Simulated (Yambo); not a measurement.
Yambo run on GeSi (zinc blende, space group F-43m, No. 216). The wavefunctions come from this Quantum ESPRESSO step (PBE, PseudoDojo stringent norm-conserving files, scalar-relativistic):

```
&CONTROL
  calculation = 'nscf'
  pseudo_dir = './pseudo'
  outdir = './out'
/
&SYSTEM
  ibrav = 0
  nat = 2
  ntyp = 2
  ecutwfc = 124.0
  ecutrho = 496.0
  occupations = 'fixed'
  force_symmorphic = .true.
  nbnd = 190
/
&ELECTRONS
  conv_thr = 2e-09
  diago_full_acc = .true.
  diago_thr_init = 1e-08
/
ATOMIC_SPECIES
Si 28.0850 Si.upf
Ge 72.6300 Ge.upf
CELL_PARAMETERS angstrom
  0.000000000000   2.769190756000   2.769190756000
  2.769190756000   0.000000000000   2.769190756000
  2.769190756000   2.769190756000   0.000000000000
ATOMIC_POSITIONS crystal
Si   0.000000000000   0.000000000000   0.000000000000
Ge   0.250000000000   0.250000000000   0.250000000000
K_POINTS automatic
4 4 4 0 0 0
```

Yambo input:

```
rim_cut
gw0
dyson
el_el_corr
HF_and_locXC
ppa
em1d
RandQpts= 1000000
RandGvec= 1 Ry
EXXRLvcs= 124 Ry
VXCRLvcs= 496 Ry
Chimod= "HARTREE"
% BndsRnXp
 5 | 189 |
%
NGsBlkXp= 15 Ry
% LongDrXp
 1.0 | 1.0 | 1.0 |
%
PPAPntXp= 27.2114 eV
% GbndRnge
 1 | 189 |
%
GTermKind= "BG"
DysSolver= "n"
ExtendOut
% QPkrange
 1 | 1 | 13 | 14 |
 3 | 3 | 13 | 14 |
 7 | 7 | 13 | 14 |
 8 | 8 | 13 | 14 |
%
```

k points by index: 1 = Γ, 3 = L, 7 = X, 8 = W.

The o-*.qp file then holds:

```
#    K-point    Band    Eo [eV]    E [eV]    E-Eo [eV]    Vxc [eV]    Vnlxc [eV]    Sc|Eo [eV]    Sc|E [eV]    dSc/dw|Eo [eV]    Re(Z)    Im(Z)
#
    1    13    0.000000    -0.635980    -0.635980    -12.53116    -13.92509    0.586225    0.757948    -7.346669    0.787408    -0.001417
    1    14    1.674232    1.766312    0.092080    -13.33891    -8.727885    -4.493186    -4.518941    -7.601459    0.781645    -0.001459
    3    13    -1.319616    -2.003451    -0.683835    -12.02212    -13.92891    1.030899    1.222957    -7.641453    0.780748    -0.001501
    3    14    0.888276    0.824430    -0.063846    -11.42411    -7.448585    -4.056299    -4.039367    -7.228944    0.790100    -0.001436
    7    13    -2.989807    -3.730471    -0.740664    -11.33555    -13.93201    1.635954    1.855790    -8.075339    0.771148    -0.001576
    7    14    0.609391    0.436921    -0.172470    -9.670218    -5.934040    -3.952441    -3.908648    -6.913845    0.797395    -0.001430
    8    13    -3.865531    -4.608488    -0.742958    -10.59586    -13.28468    1.721559    1.945867    -8.213714    0.768133    -0.002005
    8    14    4.421177    4.377137    -0.044040    -11.04984    -5.897457    -5.209467    -5.196428    -8.094794    0.770720    -0.002058
```
(The two width columns are left out.) Convergence of these settings isn't established.

Spin-orbit coupling is not included.

Geometry relaxed with PBEsol.

The structure is a Materials Project entry; no match was found in the copy of COD used, and its stability was not checked.
